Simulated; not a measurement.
Input:

Input:
```yaml
crystal:
  lattice:
    - [3.3656627302, 0.0, 0.0]
    - [-1.6828313651, 2.9147494249, 0.0]
    - [0.0, 0.0, 5.5751902079]
  atoms:
    - { symbol: B, position: [0.6666666667, 0.3333333333, 0.9996762384] }
    - { symbol: B, position: [0.3333333333, 0.6666666667, 0.4996762384] }
    - { symbol: As, position: [0.6666666667, 0.3333333333, 0.6255237616] }
    - { symbol: As, position: [0.3333333333, 0.6666666667, 0.1255237616] }
kpoints:
  mp_grid: { grid: [9, 9, 5] }
hamiltonian:
  xc: r2scan
  pseudopotentials: { kind: paw }
scf:
  occupations: { method: gaussian, width: 0.01 }
relax:
  f_tol: 0.002
  max_steps: 60
  cell: { stress_tol: 0.015 }
output: { eigenvalues: true }
```

Output (shortened):

```
Pseudopotential: B, paw, valence charge 3
Pseudopotential: As, paw, valence charge 15
Functional definition: r2SCAN
Crystal: 4 atoms, lattice volume = 54.693 Å³
Basis set: ecut = 500 eV, 1365 PW (Γ), exchange–correlation on 100×100×180 points (64 copies of the dense FFT grid, shifted against one another)
Bands: 22, of which v1, the nominal top of the filled ones, is band 18 counted from 1 (17 counted from 0)
Symmetry: 12 space group operations
Space group: P63mc (ITA 186), of the structure as read, at distance tolerance 3.8e-5 Å
k-points: 36 of 405 (time reversal used)
SCF iter   1: F=—  HF=-10042.585646 eV  |F-HF|=—  |Δ(HF+E_count)|=         —  Δρ=5.69e-3  dr2=1.76e-2  dr2_τ=1.91e-1  ethr=1.77e-3  ⟨swp⟩=6.1  Hψ=3486  notcnv=0
preconditioner: auto → Resta (q_TF=auto, 2.545 Å⁻¹)
SCF iter   2: F=—  HF=-10042.636529 eV  |F-HF|=—  |Δ(HF+E_count)|=   5.09e-2  Δρ=3.19e-3  dr2=3.42e-3  dr2_τ=9.54e-5  ethr=4.88e-5  ⟨swp⟩=2.6  Hψ=1906  notcnv=0
SCF iter   3: F=—  HF=-10042.636581 eV  |F-HF|=—  |Δ(HF+E_count)|=   5.16e-5  Δρ=1.47e-3  dr2=6.38e-4  dr2_τ=1.65e-5  ethr=9.49e-6  ⟨swp⟩=2.4  Hψ=1126  notcnv=0
SCF iter   4: F=—  HF=-10042.636669 eV  |F-HF|=—  |Δ(HF+E_count)|=   8.79e-5  Δρ=2.69e-4  dr2=3.09e-5  dr2_τ=3.32e-7  ethr=1.77e-6  ⟨swp⟩=2.1  Hψ=1063  notcnv=0
SCF iter   5: F=—  HF=-10042.636676 eV  |F-HF|=—  |Δ(HF+E_count)|=   6.96e-6  Δρ=3.73e-5  dr2=7.82e-7  dr2_τ=1.86e-8  ethr=8.57e-8  ⟨swp⟩=2.0  Hψ=966  notcnv=0
SCF iter   6: F=-10042.636676 eV  HF=-10042.636676 eV  |F-HF|=1.42e-10  |Δ(HF+E_count)|=   3.79e-7  Δρ=9.74e-6  dr2=2.48e-8  dr2_τ=4.27e-10  ethr=2.78e-10  ⟨swp⟩=5.8  Hψ=3535  notcnv=0
SCF 1 converged in 6 iterations: F = -10042.636676 eV  dr2 = 2.48e-8
relax step   1: F+E_penalty+E_count = -10042.63667613 eV  Δ(F+E_penalty+E_count) = +0.000e0 eV  max|allowed force component| = 5.206e-4 eV/Å  Δτ_max = 0.0000 Å  P = -0.004 GPa  Ω = 54.693 Å³  (6 SCF iters, dr2 threshold 1.00e-7 eV, accepted)
Crystal: 4 atoms, lattice volume = 54.693 Å³
iter 1 solved again at ethr=7.03e-8 eV; its pass at ethr=3.10e-3 eV (dr2=2.53e-5 eV) is discarded
SCF iter   1: F=—  HF=-10042.636677 eV  |F-HF|=—  |Δ(HF+E_count)|=         —  Δρ=9.68e-6  dr2=2.45e-8  dr2_τ=4.19e-10  ethr=7.03e-8  ⟨swp⟩=3.7  Hψ=5545  notcnv=0
preconditioner: auto → Resta (q_TF=auto, 2.545 Å⁻¹)
SCF iter   2: F=—  HF=-10042.636676 eV  |F-HF|=—  |Δ(HF+E_count)|=   5.86e-7  Δρ=5.89e-6  dr2=8.92e-9  dr2_τ=1.52e-10  ethr=6.80e-11  ⟨swp⟩=2.4  Hψ=1451  notcnv=0
SCF iter   3: F=—  HF=-10042.636676 eV  |F-HF|=—  |Δ(HF+E_count)|=   2.92e-9  Δρ=2.13e-6  dr2=1.28e-9  dr2_τ=5.61e-11  ethr=2.48e-11  ⟨swp⟩=1.2  Hψ=834  notcnv=0
SCF iter   4: F=—  HF=-10042.636676 eV  |F-HF|=—  |Δ(HF+E_count)|=  4.66e-10  Δρ=1.89e-7  dr2=1.49e-11  dr2_τ=1.77e-12  ethr=3.57e-12  ⟨swp⟩=3.0  Hψ=1511  notcnv=0
SCF iter   5: F=-10042.636676 eV  HF=-10042.636676 eV  |F-HF|=3.64e-12  |Δ(HF+E_count)|=  1.82e-11  Δρ=6.19e-8  dr2=1.61e-12  dr2_τ=2.69e-14  ethr=1.00e-12  ⟨swp⟩=5.1  Hψ=3117  notcnv=0
SCF 2 converged in 5 iterations: F = -10042.636676 eV  dr2 = 1.61e-12
relax step   2: F+E_penalty+E_count = -10042.63667613 eV  Δ(F+E_penalty+E_count) = -6.581e-9 eV  max|allowed force component| = 5.333e-4 eV/Å  Δτ_max = 0.0000 Å  P = -0.004 GPa  Ω = 54.693 Å³  stress off target by 1.48e-2 GPa  SCF on the basis re-selected at …
basis re-selected at this cell: Δ(F+E_penalty+E_count) = -6.581e-9 eV, ΔP = +0.000 GPa vs the last step
the relaxation is at rest under the 12 symmetry operations that the run kept from its start: a minimum is not shown …
SCF converged after 5 iterations
Stability not checked: this state was not tested for a lower state beside it, because too few of the mixer's solves of this state at the end of the SCF gave a …
Free energy (F): -10042.636676 eV
Harris-Foulkes:  -10042.636676 eV  (|F-HF|=3.64e-12)
Internal energy: -10042.636676 eV  (E = F + TS)
E sigma→0 (E₀):  -10042.636676 eV
Fermi energy:    11.911375 eV
--- Per-component energies (eV) ---
  E_band       = -447.028609
  E_kinetic    = 302.946590
  E_local      = -3398.728852  (includes V_loc(G=0)·N_el)
  E_nonlocal   = -1315.279978
  E_hartree    = 1886.457607
  E_xc         = -211.216991
  E_vxc        = -251.115226  (∫ρ·V_xc dr)
  E_paw        = -3858.343517  (= ΣΔE_a)
  E_vpaw       = 429.738201  (= ΣTr[D̂ρ^β])
  E_aug_tail   = -0.000013  (compensation charges beyond the density's cutoff)
  E_vtau       = 12.495456  (kinetic-family band-sum trace: ∫τ·v_τ [+ j·A + Jᵃ·Aᵃ] dr)
  E_ewald      = -3445.519821
  E_core_change = -2.951700  (= ΣΔE_core)
  E_smearing   =  0.000000  (= −TS)
  E_closure    =  0.000000  (closes the sum)
  Σ components = -10042.636676   (vs F -10042.636676, Δ=0.00e0)
  [band-id]    e_kinetic+e_local+e_nonlocal+2·e_hartree+e_vxc+e_vpaw+e_augmentation_tail+e_vtau = -447.028608   (vs E_band -447.028609, Δ=1.31e-6)
--- Forces (eV/Å), atoms counted from 1 ---
  atom   1  B      0.00000000     0.00000000    -0.00053147
  atom   2  B      0.00000000     0.00000000    -0.00053147
  atom   3  As     0.00000000     0.00000000     0.00053513
  atom   4  As     0.00000000     0.00000000     0.00053513
  max |Σ_I F_I| component: 7.33e-6 eV/Å
--- Stress (GPa, compression-positive) ---
       -0.013012       0.000000       0.000000
        0.000000      -0.013012       0.000000
        0.000000       0.000000       0.014793
  P = ⅓ Tr σ = -0.0037 GPa (-0.037 kbar)
--- Band table (eV; the first three rows and the last of 36) ---
  k-point 0: bands = ["-25.6381", "-25.6345", "-25.6331", "-25.6331", "-25.6293", "-25.6293", "-25.6101", "-25.6101", "-25.6044", "-25.6044", "-5.1620", "-2.2234", "1.7606", "9.0176", "9.0176", "10.8308", "11.2290", "11.2290", "13.6584", "14.1040", "14.1040", "14.4674"]
  k-point 1: bands = ["-25.6377", "-25.6349", "-25.6328", "-25.6328", "-25.6297", "-25.6297", "-25.6095", "-25.6095", "-25.6049", "-25.6049", "-4.9929", "-2.7657", "2.6395", "9.1641", "9.1641", "9.3815", "10.8896", "10.8896", "13.7815", "14.4448", "14.4448", "14.9326"]
  k-point 2: bands = ["-25.6369", "-25.6358", "-25.6319", "-25.6319", "-25.6307", "-25.6307", "-25.6080", "-25.6080", "-25.6062", "-25.6062", "-4.4943", "-3.7050", "4.5704", "6.9369", "9.5851", "9.5851", "10.2148", "10.2148", "14.1354", "14.6422", "15.1910", "15.1910"]
  k-point 35: bands = ["-25.6335", "-25.6335", "-25.6272", "-25.6246", "-25.6238", "-25.6238", "-25.6071", "-25.6063", "-25.6063", "-25.6056", "-0.9989", "-0.9989", "2.2475", "2.2475", "4.5216", "5.2583", "8.0212", "8.0212", "14.5105", "14.5105", "15.3568", "17.6504"]
--- Relaxed structure (1 steps of the walk, 1 accepted, 1 SCFs on fresh bases) ---
  F+E_penalty+E_count = -10042.63667613 eV   max|allowed force component| = 5.333e-4 eV/Å   (the final SCF, on the basis selected at the relaxed cell)
  cell:  # Å, volume = 54.6930 Å³
    - [3.365662730186322, 0.0, 0.0]
    - [-1.682831365093161, 2.9147494249118457, 0.0]
    - [0.0, 0.0, 5.5751902079]
  atoms:
    - { symbol: B, position: [0.6666666666666665, 0.3333333333333333, 0.9996762383999999] }
    - { symbol: B, position: [0.3333333333333333, 0.6666666666666666, 0.4996762384] }
    - { symbol: As, position: [0.6666666666666665, 0.3333333333333333, 0.6255237616] }
    - { symbol: As, position: [0.3333333333333333, 0.6666666666666666, 0.1255237616] }
```

Cost: very roughly 10 core-seconds on shared cores.

Space group P6_3mc (wurtzite). A made-up cell: these elements were put on the sites of a structure type; the Crystallography Open Database copy checked does not list it. It is not the phase usual at ambient conditions (space group No. 216). The cell was relaxed with r²SCAN under the symmetry of its start; its stability against distortions is not shown here. Spin–orbit coupling is left out wherever it is not named.

Potentials: the later of the program's two PAW sets.

The program is a plane-wave DFT code.
